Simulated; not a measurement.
Data:

K₂S:
```cif
data_K2S
_chemical_formula_sum 'K2 S1'
_space_group_name_H-M_alt 'P 1'
_space_group_IT_number 1
_cell_length_a 5.18726
_cell_length_b 5.18726
_cell_length_c 5.18726
_cell_angle_alpha 60.000
_cell_angle_beta 60.000
_cell_angle_gamma 60.000
loop_
_space_group_symop_operation_xyz
  'x, y, z'
loop_
_atom_site_label
_atom_site_type_symbol
_atom_site_fract_x
_atom_site_fract_y
_atom_site_fract_z
_atom_site_occupancy
K1 K 0.75000 0.75000 0.75000 1
K2 K 0.25000 0.25000 0.25000 1
S1 S 0.00000 0.00000 0.00000 1
```

This is the PBEsol-relaxed structure.

Problem. All from plane-wave PAW PBEsol, unless another level is named. Estimate the Bader charges.

Solution. K +0.75, S -1.50 e.

Problem. What about the Born charges (a third of the trace)?

Solution. K +0.97, S -1.93 e.

Problem. And the electronic dielectric constant ε∞ (DFPT)?

Solution. 3.16.

Space group Fm-3m (anti-fluorite). The cell was relaxed with PBEsol under the symmetry of its start.

Potentials: the later of the program's two PAW sets.
